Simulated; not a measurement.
Does relaxation matter for the field gradients of SiC with Ba replacing C?

Start: a supercell of SiC (space group P6_3mc) built from a structure deposited in the COD (the entry's cell lengths or inner coordinates differ somewhat from later room-temperature determinations), with all atoms left at the host's positions.

```xyz
48
Lattice="6.1900 0.0000 0.0000 -3.0950 5.3607 0.0000 0.0000 0.0000 15.1700" Properties=species:S:1:pos:R:3 pbc="T T T"
Si    0.0000    0.0000    1.8962
Si   -1.5475    2.6803    1.8962
Si    3.0950    0.0000    1.8962
Si    1.5475    2.6803    1.8962
Si    0.0000    0.0000    9.4812
Si   -1.5475    2.6803    9.4812
Si    3.0950    0.0000    9.4812
Si    1.5475    2.6803    9.4812
Si    0.0000    1.7869    4.4251
Si   -1.5475    4.4672    4.4251
Si    3.0950    1.7869    4.4251
Si    1.5475    4.4672    4.4251
Si    1.5475    0.8934   12.0101
Si    0.0000    3.5738   12.0101
Si    4.6425    0.8934   12.0101
Si    3.0950    3.5738   12.0101
Si    0.0000    1.7869   14.5374
Si   -1.5475    4.4672   14.5374
Si    3.0950    1.7869   14.5374
Si    1.5475    4.4672   14.5374
Si    1.5475    0.8934    6.9524
Si    0.0000    3.5738    6.9524
Si    4.6425    0.8934    6.9524
Si    3.0950    3.5738    6.9524
C     0.0000    0.0000    0.0000
C    -1.5475    2.6803    0.0000
C     3.0950    0.0000    0.0000
C     1.5475    2.6803    0.0000
C     0.0000    0.0000    7.5850
C    -1.5475    2.6803    7.5850
C     3.0950    0.0000    7.5850
C     1.5475    2.6803    7.5850
Ba    0.0000    1.7869    2.5288
C    -1.5475    4.4672    2.5288
C     3.0950    1.7869    2.5288
C     1.5475    4.4672    2.5288
C     1.5475    0.8934   10.1138
C     0.0000    3.5738   10.1138
C     4.6425    0.8934   10.1138
C     3.0950    3.5738   10.1138
C     0.0000    1.7869   12.6412
C    -1.5475    4.4672   12.6412
C     3.0950    1.7869   12.6412
C     1.5475    4.4672   12.6412
C     1.5475    0.8934    5.0562
C     0.0000    3.5738    5.0562
C     4.6425    0.8934    5.0562
C     3.0950    3.5738    5.0562
```

Sites (sets of like atoms) are named by element and the number of their first atom in this list.

The numbers come from a DFT calculation (PBE, plane waves and PAW, scalar-relativistic, 420 eV cutoff, Γ-centred 4×4×2 k-points, Fermi–Dirac smearing 0.01 eV, cell charge -2).

The largest force at the start is 20 eV/Å. Relaxing the ions at fixed cell moves them by 1.059 Å at most (atom 9, Si) and 0.237 Å rms.

| site | atom | moved (Å) | first shell before | first shell after | V_zz before (10²¹ V/m²) | η before |
| --- | --- | --- | --- | --- | --- | --- |
| Si1 | 1 | 0.564 | 3 C at 1.90 Å, 1 Ba at 1.90 Å | 3 C at 1.84–1.92 Å, 2 Si at 2.31 Å; also 1 Ba at 2.63 Å | 2.35 | 0.25 |
| Si3 | 3 | 0.056 | 4 C at 1.90 Å | 4 C at 1.88–1.91 Å | 0.025 | 0.00 |
| Si9 | 9 | 1.059 | 3 C at 1.90 Å, 1 Ba at 1.90 Å | 3 C at 1.88 Å, 3 Si at 2.40 Å; also 1 Ba at 2.54 Å, 3 C at 2.83 Å | 3.56 | 0.00 |
| Si10 | 10 | 0.051 | 4 C at 1.90 Å | 4 C at 1.88–1.92 Å | -0.23 | 0.08 |
| Si13 | 13 | 0.052 | 4 C at 1.90 Å | 4 C at 1.85–1.88 Å | 0.27 | 0.03 |
| Si16 | 16 | 0.017 | 4 C at 1.90 Å | 4 C at 1.85–1.89 Å | 0.33 | 0.00 |
| Si17 | 17 | 0.110 | 4 C at 1.90 Å | 4 C at 1.86–1.87 Å | 0.42 | 0.00 |
| Si18 | 18 | 0.162 | 4 C at 1.90 Å | 4 C at 1.84–1.91 Å | 0.58 | 0.43 |
| Si21 | 21 | 0.122 | 4 C at 1.90 Å | 4 C at 1.88–1.91 Å, 1 Si at 2.40 Å | -0.59 | 0.16 |
| Si24 | 24 | 0.050 | 4 C at 1.90 Å | 4 C at 1.87–1.91 Å | -0.34 | 0.00 |
| C25 | 25 | 0.228 | 4 Si at 1.90 Å | 4 Si at 1.84–1.88 Å | 0.22 | 0.40 |
| C29 | 29 | 0.079 | 4 Si at 1.90 Å | 4 Si at 1.86–1.90 Å | 0.13 | 0.48 |
| C31 | 31 | 0.115 | 4 Si at 1.90 Å | 4 Si at 1.84–1.88 Å | 0.063 | 0.00 |
| Ba | 33 | 0.415 | 4 Si at 1.90 Å | 4 Si at 2.54–2.63 Å, 9 C at 2.89–3.12 Å | 0.88 | 0.00 |
| C34 | 34 | 0.056 | 4 Si at 1.90 Å | 4 Si at 1.88–1.92 Å | 1.08 | 0.23 |
| C45 | 45 | 0.127 | 4 Si at 1.90 Å | 4 Si at 1.88–1.91 Å | 0.43 | 0.10 |

Q: What are V_zz and η after the relaxation?

A: 

```tsv
site	atom	V_zz after	η after	change of V_zz
Si1	1	3.18	0.85	–
Si3	3	-0.36	0.00	-0.38
Si9	9	-6.76	0.00	-10.32
Si10	10	1.11	0.42	+1.34
Si13	13	-0.48	0.17	-0.75
Si16	16	-0.68	0.00	-1.01
Si17	17	-0.14	0.00	-0.56
Si18	18	-1.54	0.12	-2.12
Si21	21	-1.30	0.77	–
Si24	24	0.54	0.00	+0.88
C25	25	-0.39	0.95	-0.61
C29	29	0.31	0.56	–
C31	31	-0.34	0.00	-0.40
Ba	33	16.99	0.00	+16.11
C34	34	-0.92	0.51	–
C45	45	0.97	0.13	–
```

The largest change of V_zz along a kept axis is on Ba, from 0.88 to 16.99. Small gradients that grow severalfold: Si10 (-0.23 to 1.11). Where |V_zz| stays above 0.1 and the axes keep their order, η moves most on C25, from 0.40 to 0.95. On Si18, Si10, Si5, C42 (not all in the table) V_xx and V_yy change places (or their axes turn by over 50°), so the two values of η hide a larger change. V_zz changes sign on Si9 (same axis), Si18 (axis turned by 14°), Si17 (same axis), Si24 (same axis), Si16 (same axis), Si13 (same axis), Si10 (axis turned by 23°), C25 (same axis) and 2 more sites. On Si1, C34, Si21, C45, C29 the largest principal value lies along another axis in the second run, so the two V_zz can't be compared directly. The table leaves out 8 of the 24 sites, with |V_zz| up to 1.08; their tensors move by 0.53 at most along any direction. The statements above cover all sites. The host's own positions weren't relaxed first, so part of the change far from the defect can be the host's relaxation.

The run isn't spin-polarised, and a state with spin may lie lower. The defect repeats with the cell of 48 atoms, so it feels its images: sites between two images don't show the values beside a lone defect, and zeros or small values of η there can come from the images' arrangement. C and Si carry a gradient in the pure host already, so the values there aren't the defect's effect alone. A uniform background compensates the cell's charge. The defect cell has no gap above 0.1 eV on its mesh, so the values can hang on the smearing and the k-mesh. Without spin–orbit coupling (the program notes it for Ba) the gradients can shift by some per cent, and by up to a factor of two, as the program warns.
Before: The cell keeps the host's lattice, where the PBE pressure is 15 GPa (in a charged cell this depends on the convention for the mean potential). The neighbours have not yet relaxed around the defect (largest force 20 eV/Å), so the values at and beside it are those of a strained start, not of the defect in a real crystal.
After: The relaxation keeps the site symmetry 3m of the start, so the impurity can move only along its axis; a distortion that would localise the partly filled state isn't explored. The cell keeps the host's lattice, where the PBE pressure is 8 GPa (in a charged cell this depends on the convention for the mean potential).

Of two timed runs behind this (inputs of 48 atoms), the shorter needed 2 min of wall time and the longer 9.9 min, on one thread of Arm Neoverse V1. Launch command: `dft run input.yaml --threads 1 --pin off --max-ram 3072MiB --backend cpu --events-out ev --progress --plain --runs-dir out`. The machines were shared with other jobs. The program was a development build.
